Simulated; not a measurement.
Values for one crystal, relaxed and computed with r²SCAN (plane waves, PAW); other levels are named.

```yaml
volume_per_atom: 14.61 Å³
electronic_character: metallic (no gap)
Gap with spin–orbit coupling: none (metallic)
Bulk modulus (Birch–Murnaghan fit): 1720 kbar
Formation energy from the elements (no fitted shifts): -0.26 eV/atom
Density of states at the Fermi level: 0.33 states/eV per atom (mean over ±0.08 eV)
Pressure derivative B′: 4.9
```

### Question
Which compound is it?
A) ScPd3N, anti-perovskite
B) GaRu3C, anti-perovskite
C) AlSiSnN, R3m (Al on 3a, N on 3a, Sn on 3a, Si on 3a)
D) YNbN3, cubic perovskite

### Answer
A, ScPd3N, anti-perovskite

Space group Pm-3m (anti-perovskite). The start of the workflow was typed in or built on a structure type; neither database checked (COD, Materials Project) lists it. Its standing as an ambient phase is unchecked. Symmetry was held in the r²SCAN relaxation; whether a distortion lowers the energy is not shown. No spin polarisation was allowed. The references are the lowest solids computed at this level, not always the standard phases (solids in place of the gases). Spin–orbit coupling is left out wherever it is not named.

Potentials: the earlier of the program's two PAW sets. The files were generated under PBE; for other functionals the program regenerates the frozen cores, and for LDA and PBEsol the local potential too.
